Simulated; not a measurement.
A starting guess for C:

```
CELL_PARAMETERS angstrom
      2.60500     0.00000     0.00000
     -1.30250     2.25600     0.00000
      0.00000     0.00000     2.80100
ATOMIC_POSITIONS crystal
  C  0.50000 0.00000 0.00000
  C  0.00000 0.50000 0.66667
  C  0.50000 0.50000 0.33333
```

Task: What pressure does plane-wave PAW r²SCAN find here?

Result: -1.8 GPa.

Task: Cell and atoms are relaxed under the start's symmetry. What changes?

Result: The volume shrinks by 0.4 % and the energy changes by 0 meV/atom; space group P6_222. Structure at the end of this first relaxation, on a coarse k-mesh:
```
CELL_PARAMETERS angstrom
      2.60036     0.00000     0.00000
     -1.30018     2.25198     0.00000
      0.00000     0.00000     2.79946
ATOMIC_POSITIONS crystal
  C  0.50000 0.00000 0.00000
  C  0.00000 0.50000 0.66667
  C  0.50000 0.50000 0.33333
```

The start of the workflow was typed in or built on a structure type; neither database checked (COD, Materials Project) lists it. It is not the phase usual at ambient conditions (space group No. 194, 227). The cell was relaxed with r²SCAN under the symmetry of its start; its stability against distortions is not shown here.

Potentials: the later of the program's two PAW sets.
